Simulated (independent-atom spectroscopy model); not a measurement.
## X-ray reflectivity of GaAs / HfN / MoS₂ / TiO₂ / Si

Model calculation of the specular X-ray reflectivity by Parratt recursion with Névot-Croce roughness and Henke factors; no beam divergence or background; θ is the grazing angle of incidence, not 2θ. Photon energy 6930.3 eV; layers from the top.

```csv
layer,density (g/cm³),thickness (nm),roughness of its top (nm)
GaAs,5.17,10.7,0.67
HfN,13.18,24,0.51
MoS₂,5.01,17.9,0.37
TiO₂,4.05,2.4,0.38
Si,2.33,substrate,0.63
```

(θ (°), log₁₀ R): (0.070, -0.01), (0.090, -0.01), (0.110, -0.01), (0.130, -0.01), (0.150, -0.02), (0.170, -0.02), (0.190, -0.02), (0.210, -0.02), (0.230, -0.03), (0.250, -0.03), (0.270, -0.04), (0.290, -0.04), (0.310, -0.05), (0.330, -0.06), (0.350, -0.07), (0.370, -0.09), (0.390, -0.12), (0.410, -0.16), (0.430, -0.22), (0.450, -0.31), (0.470, -0.40), (0.490, -0.44), (0.510, -0.44), (0.530, -0.47), (0.550, -0.58), (0.570, -0.81), (0.590, -0.93), (0.610, -0.86), (0.630, -0.94), (0.650, -1.23), (0.670, -1.68), (0.690, -1.74), (0.710, -1.62), (0.730, -1.66), (0.750, -1.82), (0.770, -2.09), (0.790, -2.42), (0.810, -2.75), (0.830, -3.18), (0.850, -5.83)

The reflectivity stays below one half from 0.45° on. Away from its ends the grid shows 2 minima deeper than 0.02 in log₁₀ R, and log₁₀ R is -5.8 at 0.85°.
